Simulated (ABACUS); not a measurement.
Consider a self-consistent single point of CdSe (P6_3mc, 4 atoms in the cell; from Materials Project mp-1070, changed as shown).

```
CdSe
1.0
    4.28735     0.00000     0.00000
   -2.14368     3.71296     0.00000
    0.00000     0.00000     6.99402
Cd Se
2 2
Direct
  0.66667   0.33333   0.49995
  0.33333   0.66667   0.99995
  0.66667   0.33333   0.87591
  0.33333   0.66667   0.37591
```

Level of theory: PBE, PseudoDojo 0.5 standard norm-conserving PBE (tails mended) pseudopotentials (plane waves; ABACUS).

ABACUS settings:

- KPT = Gamma 5 5 3 0 0 0
- basis_type = pw
- dft_functional = PBE
- ecutwfc = 102 Ry
- smearing_method = fd
- smearing_sigma = 0.00367493 Ry
- potentials = PseudoDojo 0.5 standard norm-conserving PBE (tails mended)
- symmetry = 1
- ks_solver = dav_subspace
- scf_nmax = 100
- scf_thr = 1.0e-09 Ry
- mixing_type = broyden
- mixing_beta = 0.4

Results:

Number of valence electrons: 72
Number of bands: 46
Number of k-points after the program's reduction: 18
Number of plane waves (most at a k-point): 13086
Number of SCF iterations: 9
FFT grid: 54 × 54 × 90
Free energy E − TS: -16142.5901 eV
Pressure: 3.52 GPa
Largest force (vector length): 0.014 eV/Å

Forces (eV/Å):
```csv
atom,Fx,Fy,Fz
Cd1,0.000,0.000,0.014
Cd2,0.000,0.000,0.014
Se3,0.000,0.000,-0.014
Se4,0.000,0.000,-0.014
```

Stress (GPa, positive for compression):
```
3.54  0.00  0.00
0.00  3.54  0.00
0.00  0.00  3.47
```

For comparison: a first run was changed to give this one (volume scaled by 0.96), and from it to this one the free energy rises by 17.2 meV/atom, the pressure goes from 1.25 to 3.52 GPa and the largest force goes from 0.009 to 0.014 eV/Å.

The structure comes from a collection of computed structures, made at another level of theory; the collection holds predicted forms beside known ones.

Cost on one core: about 5 core-minutes (a rough figure).

“Tails mended”: in these copies of the files the far tail of each local potential was reset to the Coulomb form.
